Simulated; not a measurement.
**Relaxing AcTe (CsCl-type structure)**

Level of theory: DFT, PBE, scalar-relativistic, no spin polarisation; plane waves to 600 eV with PAW datasets, Γ-centred 10×10×10 mesh, 0.05 eV Gaussian smearing; PAW files: the program's generated set soft_2.

The structure was built from a prototype; whether the compound forms in it isn't claimed.

The first cell:

```
Ac Te
1.0
     4.10352    0.00000    0.00000
     0.00000    4.10352    0.00000
     0.00000    0.00000    4.10352
Ac Te
1 1
Direct
  0.00000 0.00000 0.00000
  0.50000 0.50000 0.50000
```

The first steps of the search for zero pressure:

```tsv
run	level	k-mesh	kind	V (Å³/atom)	P (GPa)	gap on the mesh (eV)
1	PBE	10×10×10	fixed cell	34.55	-1.3	metal
2	PBE	10×10×10	fixed cell	34.25	-0.9	metal
```

Q: At which volume does PBE reach zero pressure?

A: 33.65 Å³/atom, about 2.6 % under the start.

The steps that followed:

```tsv
run	level	k-mesh	kind	V (Å³/atom)	P (GPa)	E − E(final) (meV/atom)	gap on the mesh (eV)
3	PBE	10×10×10	fixed cell	33.65	0.0	0.0	metal
```

The final structure (symmetry read at 0.01 Å). It takes space group Pm-3m (No. 221, cubic). Conventional cell: a = 4.068 Å, b = 4.068 Å, c = 4.068 Å, α = 90.00°, β = 90.00°, γ = 90.00°. Ac (site symmetry m-3m) is surrounded by 8 Te at 3.52 Å. Te (site symmetry m-3m) has 8 Ac at 3.52 Å as nearest neighbours. (Neighbours are counted to 15 % beyond the shortest distance.)

At the final geometry the gap, band path included, is zero (metallic). The equation of state gives B0 = 52 GPa and B0′ = 4.4. Against the elements' standard states, run alike and uncorrected, the formation energy is -1.39 eV/atom. The runs in the table took roughly 1.2 core-minutes.

**Why it comes out so.**

The calculation's cell holds 37 valence electrons, an odd number. Without magnetic order each band takes two, so one stays part-filled and the crystal must be a metal. A formal count (Ac³⁺, Te²⁻) leaves 1 electron a formula unit beyond the anions' closed shells. It goes into the bands above the anion p states, which fits the metal found.

Scalar-relativistic only: spin–orbit splittings of the heavy atoms' levels are missing. Spin polarisation wasn't tried.
